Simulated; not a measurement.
BaF₂:
```
CELL_PARAMETERS angstrom
      0.00000     3.09737     3.09737
      3.09737     0.00000     3.09737
      3.09737     3.09737     0.00000
ATOMIC_POSITIONS crystal
  Ba 0.00000 0.00000 0.00000
  F  0.25000 0.25000 0.25000
  F  0.75000 0.75000 0.75000
```

Relaxed with r²SCAN.

### Question
Give charges and volumes of the independent atoms from Bader basins, r²SCAN in a plane-wave PAW code.

### Answer


```
atom  Bader charge (e)  Bader volume (Å³)
----  ----------------  -----------------
Ba1              +1.72               24.2
F2               -0.86               16.6
```

The basin volumes as integrated add up to slightly less than the cell's 59.4 Å³. Space group Fm-3m (fluorite). Symmetry was held in the r²SCAN relaxation. Spin–orbit coupling is left out wherever it is not named.

Potentials: the later of the program's two PAW sets.
